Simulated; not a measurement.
Sn4Au in space group Ccce (No. 68; Sn on 16i, Au on 4a) at seven volumes, PBEsol (plane waves, PAW), shape and atoms relaxed at each. One row is withheld.

```
V (Å³/atom)  P (GPa)
-----------  -------
22.643          7.69
23.389          4.64
24.135             ?
24.882          0.00
25.628         -1.73
26.375         -3.15
27.121         -4.28
```

Q: Fit the shown pressures and predict the withheld one.

A: Third-order Birch–Murnaghan: P = (3/2)B₀(x^(7/2) − x^(5/2))[1 + (3/4)(B′ − 4)(x − 1)] with x = (V₀/V)^(2/3). Least squares on the six rows gives V₀ = 24.881 Å³/atom, B₀ = 63.10 GPa, B′ = 5.48. At V = 24.135, x = 1.0205 and P = 2.09 GPa. The run itself gave 2.10 GPa.

The workflow started from a Materials Project entry (that database holds measured and hypothetical structures alike); the Crystallography Open Database copy checked does not list it. COD files the formula under space group No. 41. Its standing as an ambient phase is unchecked. Symmetry was held in the PBEsol relaxation; whether a distortion lowers the energy is not shown. Scalar-relativistic: spin–orbit coupling is off unless named, which matters more the heavier the elements.

Potentials: the earlier of the program's two PAW sets. The files were generated under PBE; for other functionals the program regenerates the frozen cores, and for LDA and PBEsol the local potential too.
